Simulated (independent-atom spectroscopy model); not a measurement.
## X-ray reflectivity of LiF / GaN / MgO

Calculated: specular X-ray reflectivity by Parratt recursion with Névot-Croce roughness and Henke factors; no beam divergence or background; θ is the grazing angle of incidence, not 2θ. Photon energy 8047.8 eV; layers from the top.

```
layer  density (g/cm³)  thickness (nm)  roughness of its top (nm)
  LiF             2.43            9.62                       0.12
  GaN              5.3            21.8                       0.57
  MgO             3.58       substrate                       0.93
```

```
θ (°)  log₁₀ R
 0.08     0.00
 0.11     0.00
 0.14     0.00
 0.17    -0.01
  0.2    -0.01
 0.23    -0.01
 0.26    -0.03
 0.29    -0.10
 0.32    -0.48
 0.35    -1.25
 0.38    -2.18
 0.41    -1.64
 0.44    -1.46
 0.47    -1.65
  0.5    -2.02
 0.53    -2.11
 0.56    -2.05
 0.59    -2.19
 0.62    -2.62
 0.65    -3.37
 0.68    -3.64
 0.71    -3.79
 0.74    -4.79
 0.77    -3.62
  0.8    -3.20
 0.83    -3.15
 0.86    -3.26
 0.89    -3.28
 0.92    -3.16
 0.95    -3.11
 0.98    -3.22
 1.01    -3.47
 1.04    -3.73
 1.07    -3.85
  1.1    -4.00
 1.13    -4.42
 1.16    -5.70
 1.19    -4.87
 1.22    -4.42
 1.25    -4.31
 1.28    -4.24
 1.31    -4.09
 1.34    -3.97
 1.37    -3.95
  1.4    -4.04
 1.43    -4.16
 1.46    -4.25
 1.49    -4.33
 1.52    -4.49
 1.55    -4.77
 1.58    -5.12
 1.61    -5.26
 1.64    -5.18
 1.67    -5.09
  1.7    -4.96
 1.73    -4.80
 1.76    -4.69
 1.79    -4.65
 1.82    -4.66
 1.85    -4.70
```

The reflectivity stays below one half from 0.32° on. Away from its ends the grid shows 6 minima deeper than 0.02 in log₁₀ R, and log₁₀ R is -4.7 at 1.85°.
